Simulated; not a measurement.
CuCl (zinc blende), relaxed with HSE06 (plane waves, PAW): a = 5.449 Å, b = 5.449 Å, c = 5.449 Å, α = 90.00°, β = 90.00°, γ = 90.00°.

| Item | Value |
|---|---|
| gap (eV) | 2.33 |
| B₀ by P(V) fit (GPa) | 46.2 |

Question: The same phase is relaxed and computed with LDA in the same code. What are the cell and these values now?

Answer: a = 5.2071 Å, b = 5.2071 Å, c = 5.2071 Å, α = 90.00°, β = 90.00°, γ = 90.00°.

- gap (eV): 0.64
- B₀ by P(V) fit (GPa): 74.4

All cells were relaxed under the symmetry of their starts (and spin orders); stability against distortions was not tested throughout. Rows with no word on spin ran without spin polarisation.

Potentials: the earlier of the program's two PAW sets. The files were generated under PBE; for other functionals the program regenerates the frozen cores, and for LDA and PBEsol the local potential too.

The program is a plane-wave DFT code.
